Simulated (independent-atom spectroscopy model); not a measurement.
## KSn₂Au₄: electron backscattering and penetration

Material: KSn₂Au₄, density 11.054 g/cm³ (from a cell in the Crystallography Open Database). Monte Carlo simulation with 6000 electron tracks, free-atom Dirac elastic cross sections and the Joy-Luo stopping power; no straggling, secondaries or channelling.

Beam tilt 0° from the normal.

| beam (keV) | backscatter coefficient | mean exit energy / beam energy | depth holding 99 % of tracks (nm) | median deposition depth (nm) | radius holding 90 % of exits (nm) |
| --- | --- | --- | --- | --- | --- |
| 10 | 0.45 | 0.75 | 310 | 89 | 150 |
| 15 | 0.44 | 0.77 | 580 | 170 | 280 |
| 25 | 0.45 | 0.76 | 1300 | 360 | 660 |

Run: 1.5 s of CPU time on 1 thread of Intel(R) Xeon(R) Processor @ 2.60GHz (shared host), peak memory 0.87 GiB.
